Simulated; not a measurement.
Pa2Ge (antifluorite structure)

Level of theory: DFT, PBEsol, scalar-relativistic, collinear spin; plane waves to 420 eV with PAW datasets, Γ-centred 8×8×8 mesh, 0.05 eV Gaussian smearing. The datasets are the program's generated set soft_2.

```xyz
3
Lattice="0.0000 3.3294 3.3294 3.3294 0.0000 3.3294 3.3294 3.3294 0.0000" Properties=species:S:1:pos:R:3 pbc="T T T"
Pa    1.6647    1.6647    1.6647
Pa    4.9941    4.9941    4.9941
Ge    0.0000    0.0000    0.0000
```

The start was a prototype's sites filled with these elements, not a measured cell.

Magnetic state: non-magnetic, site spin moments none.

The cell above was scaled in volume, its shape and atoms being fixed by the lattice's symmetry. Energies are counted from the cell above.

The cell is relaxed to zero pressure at this level.

```tsv
V (Å³/atom)	ΔE (meV/atom)	P from the stress (GPa)
23.620	13.05	4.35
24.112	3.16	2.07
24.604	0.00	0.00
25.096	2.93	-1.88
25.588	11.40	-3.58
```

Problem. Do the energies and the pressures agree? Compare −ΔE/ΔV between neighbouring points (1 meV/Å³ = 0.1602 GPa) with the mean of their pressures.

Solution. 
```json
{"interval (Å³/atom)": "23.62 to 24.11", "−ΔE/ΔV (GPa)": "3.2", "mean P (GPa)": "3.2"}
{"interval (Å³/atom)": "24.11 to 24.60", "−ΔE/ΔV (GPa)": "1.0", "mean P (GPa)": "1.0"}
{"interval (Å³/atom)": "24.60 to 25.10", "−ΔE/ΔV (GPa)": "-1.0", "mean P (GPa)": "-0.9"}
{"interval (Å³/atom)": "25.10 to 25.59", "−ΔE/ΔV (GPa)": "-2.8", "mean P (GPa)": "-2.7"}
```
They differ by 0.03 GPa at most.

Problem. What do the two routes give for V0, B0 and B0′?

Solution. A third-order Birch–Murnaghan fit of the energies: V0 = 24.61 Å³/atom, B0 = 99 GPa, B0′ = 3.9. A polynomial of P in ln V, with B = −dP/d ln V at P = 0: V0 = 24.60 Å³/atom, B0 = 99 GPa, B0′ = 3.9.

B0·V0 = 99.1 GPa × 24.61 Å³ = 15.23 eV/atom sets the scale: near the minimum ΔE ≈ ½ B0 V0 x², with x = V/V0 − 1, and a pressure of 1.0 GPa squeezes the volume by about 1 %. At the ends of the curve: x = −4.0 % predicts 12.2 meV/atom and the run gives 13.0; x = +4.0 % predicts 12.1 meV/atom and the run gives 11.4. Compression costs more and expansion less than the parabola says, since the crystal stiffens as it shrinks; B0′ measures that.

For elements this heavy, spin–orbit coupling would shift levels and gaps; it isn't included here. The starting moments died out; a magnetic state reached from other starts isn't excluded. The run is a metal.

Cost: 5 of the runs behind this (inputs of 3 atoms) took 6.7 to 11 s of wall time each (median 7.5 s), on 4 threads (processor not recorded). The program was a development build.
